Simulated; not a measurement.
ZnCu in space group Fd-3m (No. 227; Cu on 8b, Zn on 8a) under volume change, DFT-r²SCAN with PAW potentials, scaled uniformly.

| V (Å³/atom) | E − E(relaxed) (meV/atom) | P (GPa) |
|---|---|---|
| 11.355 | 51.0 | 15.97 |
| 11.729 | 21.2 | 9.67 |
| 12.103 | 5.0 | 4.40 |
| 12.478 | 0.0 | 0.00 |
| 12.852 | 4.4 | -3.67 |
| 13.226 | 16.7 | -6.74 |
| 13.601 | 35.5 | -9.28 |

### Question
What does a third-order Birch–Murnaghan fit give for V₀, B₀ and B′?

### Answer
V₀ = 12.48 Å³/atom, B₀ = 134 GPa, B′ = 5.0.

The start of the workflow was typed in or built on a structure type; neither database checked (COD, Materials Project) lists it. It is not the phase usual at ambient conditions (space group No. 221). The cell was relaxed with r²SCAN under the symmetry of its start; whether a distortion lowers the energy is not shown. No spin polarisation was allowed.

Potentials: the earlier of the program's two PAW sets. The files were generated under PBE; for other functionals the program regenerates the frozen cores, and for LDA and PBEsol the local potential too.
